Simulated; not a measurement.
**Polymorphs of Hf₂MgO**

Method: DFT PBE, scalar-relativistic, plane waves, PAW. All cells share a 420 eV cutoff and Γ-centred k meshes spaced at most about 0.3 Å⁻¹ (about 0.25 or finer for metals, 2π included). No spin polarisation.

Formation energies are uncorrected and refer to the elements' standard structures at the same level (O₂ as a molecule).

These are static total energies at zero pressure. Larger cells and other orderings weren't all tried, so the list isn't exhaustive. These runs have no spin–orbit coupling, which can matter for Hf.

Invented guesses were relaxed alike, and ends that match in structure were merged. ΔE counts from the first row. Coordination counts Hf or Mg atoms around O (for each partner element, those within 1.25 times its shortest distance or 1.15 times the sum of covalent radii, where it is the nearest in units of that sum or under 1.3; a plus sign parts groups by distance over the sum of covalent radii). The ends were matched against large subsets of the Crystallography Open Database and the Materials Project, so a missing match doesn't prove that a structure is unreported.

```
#            reached from  type and space group  atoms  Å³/atom  coordination  ΔE (meV/atom)  gap on mesh (eV)  in databases
1  RbScO2 type (P6_3/mmc)    P6_3/mmc (No. 194)      8     17.0           O 6              0              0.00      no match
2    NbInSe2 type (P-6m2)       P-6m2 (No. 187)      4     17.1           O 6             33              0.00      no match
3             random cell      P6/mmm (No. 191)      4     21.4           O 2            304              0.00      no match
4   Al2CoNi type (P4/mmm)      P4/mmm (No. 123)      4     16.5           O 8            430              0.00      no match
5             random cell      P4/mmm (No. 123)      4     20.3           O 6            647              0.00      no match
6    Li2NiN type (P6/mmm)      P6/mmm (No. 191)      4     19.4         O 2+6            911              0.00      no match
7             random cell      P4/mmm (No. 123)      4     18.9           O 4           1322              0.00      no match
```

The lowest: Space group P6_3/mmc (No. 194), hexagonal, a = 3.064 Å, c = 16.766 Å. Mg has 6 Mg at 3.06 Å and 6 Hf at 3.16 Å; Hf is surrounded by 3 O at 2.37 Å, 7 Hf at 3.06–3.16 Å and 3 Mg at 3.16 Å; O is surrounded by 6 Hf at 2.37 Å. Its energy over the elements is −1.00 eV/atom. A negative formation energy is needed for stability but isn't enough: competing phases decide. An observed structure of this formula, if there is one, may be missing.

```yaml
crystal:
  lattice:
    - [3.06391, 0.00000, 0.00000]
    - [-1.53195, 2.65342, 0.00000]
    - [0.00000, 0.00000, 16.76647]
  atoms:
    - { symbol: Mg, position: [0.00000, 0.00000, 0.00000] }
    - { symbol: Mg, position: [0.00000, 0.00000, 0.50000] }
    - { symbol: Hf, position: [0.33333, 0.66667, 0.34409] }
    - { symbol: Hf, position: [0.66667, 0.33333, 0.84409] }
    - { symbol: Hf, position: [0.33333, 0.66667, 0.15591] }
    - { symbol: Hf, position: [0.66667, 0.33333, 0.65591] }
    - { symbol: O, position: [0.33333, 0.66667, 0.75000] }
    - { symbol: O, position: [0.66667, 0.33333, 0.25000] }
```

The second: Space group P-6m2 (No. 187), hexagonal, a = 3.052 Å, c = 8.489 Å. Mg is surrounded by 6 Mg at 3.05 Å and 6 Hf at 3.19 Å; Hf is surrounded by 3 O at 2.37 Å, 7 Hf at 3.05–3.17 Å and 3 Mg at 3.19 Å; O is surrounded by 6 Hf at 2.37 Å. Counting Hf or Mg atoms around O, the first and the second both have O 6. Cells relaxed within their symmetry can be saddle points.

Space group P-6m2 (No. 187). a = 3.052 Å, b = 3.052 Å, c = 8.489 Å, α = 90.00°, β = 90.00°, γ = 120.00°
```json
{"atom": "Mg", "site": "1e", "symmetry": "-6m2", "x": "0.6667", "y": "0.3333", "z": "0.0000"}
{"atom": "Hf", "site": "2g", "symmetry": "3m.", "x": "0.0000", "y": "0.0000", "z": "0.6867"}
{"atom": "O", "site": "1f", "symmetry": "-6m2", "x": "0.6667", "y": "0.3333", "z": "0.5000"}
```

Some structure types and database cells were kept out of the candidates from the start, so a known form may be missing.
